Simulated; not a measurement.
Data:

BN:
```cif
data_B6N6
_chemical_formula_sum 'B6 N6'
_space_group_name_H-M_alt 'P 1'
_space_group_IT_number 1
_cell_length_a 2.54660
_cell_length_b 2.54660
_cell_length_c 12.52967
_cell_angle_alpha 90.000
_cell_angle_beta 90.000
_cell_angle_gamma 120.000
loop_
_space_group_symop_operation_xyz
  'x, y, z'
loop_
_atom_site_label
_atom_site_type_symbol
_atom_site_fract_x
_atom_site_fract_y
_atom_site_fract_z
_atom_site_occupancy
B1 B 0.00000 0.00000 0.00006 1
B2 B 0.00000 0.00000 0.50006 1
B3 B 0.66667 0.33333 0.83267 1
B4 B 0.33333 0.66667 0.33267 1
B5 B 0.66667 0.33333 0.16656 1
B6 B 0.33333 0.66667 0.66656 1
N1 N 0.00000 0.00000 0.87441 1
N2 N 0.00000 0.00000 0.37441 1
N3 N 0.66667 0.33333 0.70808 1
N4 N 0.33333 0.66667 0.20808 1
N5 N 0.66667 0.33333 0.04192 1
N6 N 0.33333 0.66667 0.54192 1
```

This is the PBEsol-relaxed structure.

**Question.** All from DFT-PBEsol with PAW potentials, unless another level is named. Give the electronic dielectric constant ε∞ (DFPT).

**Answer.** 4.63 (xx = yy), 4.70 (zz).

**Question.** Predict the static dielectric constant ε0 (ions relaxed, cell fixed).

**Answer.** 6.82 (xx = yy), 7.02 (zz).

**Question.** What about the largest static χ(2) component?

**Answer.** 6.7 pm/V in magnitude (zzz).

**Question.** Give the Born charges (a third of the trace).

**Answer.** B +1.86 to +1.91, N -1.90 to -1.88 e.

Space group P6_3mc. The cell is a constructed one: a structure type filled with these elements. Its sites differ from those of the usual phase in this space group: another stacking or structure type. Symmetry was held in the PBEsol relaxation; of distortions, only those at the zone centre were tested.

Potentials: the later of the program's two PAW sets.
